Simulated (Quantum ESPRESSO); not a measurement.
```
Pb2ScTaO6
1.0
    0.00000     4.14631     4.02315
    4.14631     0.00000     4.02315
    4.14631     4.14631     0.00000
Sc Ta Pb O
1 1 2 6
Cartesian
  0.00000   0.00000   0.00000
  4.14631   4.14631   4.02315
  2.07315   2.07315   2.01157
  6.21946   6.21946   6.03472
  4.14631   4.14631   2.05226
  4.14631   4.14631   5.99404
  2.13359   4.14631   4.02315
  6.15903   4.14631   4.02315
  4.14631   2.13359   4.02315
  4.14631   6.15903   4.02315
```
The cell was made here from a computed Materials Project entry: strained by -2 % along the cube axis and by +1 % across it, atoms relaxed (PBE without dispersion, pw.x of a modified build of Quantum ESPRESSO, symmetry kept). The parent is ScTa(PbO3)2 in Fm-3m; whether this form has been observed was not checked. Stability against distortions was not tested. The run has no spin polarisation.

A lattice sum over point charges, one formal value an element (Sc +3, Ta +5, Pb +2, O -2), with no Sternheimer factor, costs far less than a self-consistent run. Taken along the main axis of each site's self-consistent tensor, it gives:

| site | V along that axis, point charges (a.u.) |
|---|---|
| Sc (atom 1) | -0.015 |
| Ta (atom 2) | -0.010 |
| Pb (atoms 3, 4) | 0.000 |
| O1 (atoms 5, 6) | 0.209 |
| O2 (atoms 7, 8, 9, 10) | 0.181 |

Q: How do the values of PBE PAW (JTH datasets; density from pw.x of Quantum ESPRESSO, gradients reconstructed from it by a script) compare?

A: 
```tsv
site	Vzz, PAW (a.u.)	PAW over point charges
Sc	-0.333	23
Ta	-1.218	120
Pb	-0.160	–
O1	-0.216	-1.0
O2	-0.123	-0.7
```
Along that axis the sign differs on O1, O2.  Cores are frozen. Against all-electron runs on small test molecules, this scheme's |Vzz| missed by −11 % on Sc, −2 to +6 % on O. Ta, Pb had no test against all-electron runs. Spin–orbit coupling is left out, a limit on Ta, Pb.
